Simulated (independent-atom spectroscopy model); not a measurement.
# EuBrO: ion backscattering

Material: EuBrO, density 6.672 g/cm³ (from a cell in the Crystallography Open Database). Simulated ion backscattering from a thin film (Rutherford cross sections with L'Ecuyer screening, mean atomic weights, no energy loss or resonances); ideal resolution, and atoms about as light as the ion give no peak.

Conditions: 0.3 MeV ¹H ions, scattering angle 160°.

```tsv
energy (keV)	assignment	relative intensity	kinematic factor	cross section (b/sr)
234.9	O	1.7	0.7830	0.970
285.7	Br	31.6	0.9523	18.4
292.4	Eu	100.0	0.9746	58.3
```
